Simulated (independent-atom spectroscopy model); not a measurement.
Calculated for a thin film: kinematic factor at the mean atomic weight, Rutherford cross section in the laboratory frame with L'Ecuyer screening, area = atoms × cross section. Energy loss, isotope splitting and nuclear resonances are left out, resolution is ideal, and atoms about as light as the ion give no peak. Conditions: 2 MeV ⁴He ions, scattering angle 120°.

**Question.** Which composition gives this spectrum?

```tsv
energy (keV)	relative intensity
1052	15.4
1776	64.1
1827	100.0
```

In this model the signal per atom, relative to the largest, is 0.0257 for the peak at 1052, 0.641 for the peak at 1776, 1.00 for the peak at 1827.

A. Cs₂RuF₅
B. Cs₂Ru₃F₄
C. CsRuF₆
D. Cs₂Ru₃F₆

**Answer.** C. Assignments: 1052 F, 1776 Ru, 1827 Cs. Intensity over signal per atom gives F 15.4/0.0257 ≈ 600, Ru 64.1/0.641 ≈ 100, Cs 100.0/1.00 ≈ 100, in the ratio 6 : 1 : 1.
